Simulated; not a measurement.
SnGe$_{3}$:
```
SnGe3
1.0
    4.16633     0.00000     0.00000
    0.00000     4.16633     0.00000
    0.00000     0.00000     5.91942
Ge Sn
3 1
Direct
  0.50000   0.00000   0.76774
  0.00000   0.00000   0.00000
  0.00000   0.50000   0.23226
  0.50000   0.50000   0.50000
```

This is the PBEsol-relaxed structure.

Question: All from the unnamed program at the PBEsol level (PAW), unless another level is named. Estimate the bulk modulus (Birch–Murnaghan fit).

Answer: 58.1 GPa.

Question: What about the highest zone-centre frequency?

Answer: 252 cm⁻¹.

Space group P-4m2. The start of the workflow was typed in or built on a structure type; neither database checked (COD, Materials Project) lists it. Its standing as an ambient phase is unchecked. The cell was relaxed with PBEsol under the symmetry of its start; of distortions, only those at the zone centre were tested. As this level gives no gap, phonon frequencies hold no LO–TO term and depend on the k-mesh and smearing (Fermi–Dirac, 0.1 eV here). Spin–orbit coupling is left out wherever it is not named.

Potentials: the earlier of the program's two PAW sets. The files were generated under PBE; for other functionals the program regenerates the frozen cores, and for LDA and PBEsol the local potential too.
